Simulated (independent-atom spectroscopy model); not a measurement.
Calculated thin-foil intensities (RBEB ionisation, xraylib yields and rates) for an ideal detector. Only a fixed set of main lines is modelled (Kα, Kβ; from Sc Lℓ, Lη, Lα, Lβ1-4,6,15, Lγ1-3; from Gd Mα and Mβ, which are rough), and Siegbahn partners within 80 eV are merged at their weighted mean. Lines under 0.5 % are left out. Conditions: 200 keV beam, spectrum up to 10 keV.

Q: Every element of the compound shows at least one peak. Which elements are present, and in what ratio?

```
energy (keV)  relative intensity
       0.811                 3.3
       0.831                0.78
       0.929                53.5
       0.949                13.8
       1.022                 2.7
       2.195                42.4
       2.281                22.6
       2.307               100.0
       2.464                 6.2
       3.045                0.98
       3.443                26.3
       3.663                11.1
       3.734                 4.6
       3.905                 3.1
       4.132                 1.3
       4.376                0.92
       8.041                51.1
       8.722                 1.4
       8.905                 6.8
       9.899                 2.8
       9.989                24.6
```

In this model the signal per atom, relative to the largest, is 0.631 for the peak at 0.929, 1.00 for the peak at 2.195, 0.589 for the peak at 2.307, 0.619 for the peak at 3.443.

A: Cu₂SnHgS₄. Assignments: 0.811 Cu Lℓ, 0.831 Cu Lη, 0.929 Cu Lα1,2, 0.949 Cu Lβ1, 1.022 Cu Lβ3,4, 2.195 Hg Mα1,2, 2.281 Hg Mβ, 2.307 S Kα1,2, 2.464 S Kβ1,3, 3.045 Sn Lℓ, 3.443 Sn Lα1,2, 3.663 Sn Lβ1, 3.734 Sn Lβ3,4, 3.905 Sn Lβ2,15, 4.132 Sn Lγ1, 4.376 Sn Lγ2,3, 8.041 Cu Kα1,2, 8.722 Hg Lℓ, 8.905 Cu Kβ1,3, 9.899 Hg Lα2, 9.989 Hg Lα1. Intensity over signal per atom gives Cu 53.5/0.631 ≈ 85, Hg 42.4/1.00 ≈ 42, S 100.0/0.589 ≈ 170, Sn 26.3/0.619 ≈ 42, in the ratio 2 : 1 : 4 : 1.
